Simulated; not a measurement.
**Question.** Free-standing sheets of Cu2SO4, C222 layer and CrI3, honeycomb of octahedra layer are relaxed with r²SCAN+D4 in a plane-wave PAW code. Aligned at the vacuum level, what band offsets and what type of junction result?

**Answer.** Cu2SO4: VBM -5.42, CBM -3.01 eV; CrI3: VBM -6.11, CBM -4.60 eV. Valence offset 0.69 eV (Cu2SO4 higher), conduction offset 1.59 eV (CrI3 lower): type II (staggered).

Natural alignment of Kohn–Sham levels: no interface dipole, strain or quasiparticle shift.

Spin orders computed, not proven ground states: CrI3, honeycomb of octahedra layer ferromagnetic. Began spin-polarised and lost the moments: Cu2SO4, C222 layer. All cells were relaxed under the symmetry of their starts (and spin orders); stability against distortions was not tested throughout. No Hubbard U is applied. Scalar-relativistic: spin–orbit coupling is off unless named, which matters more the heavier the elements.

Potentials: the later of the program's two PAW sets.

Edges and masses are those of Kohn–Sham bands, whose gap is no quasiparticle gap.
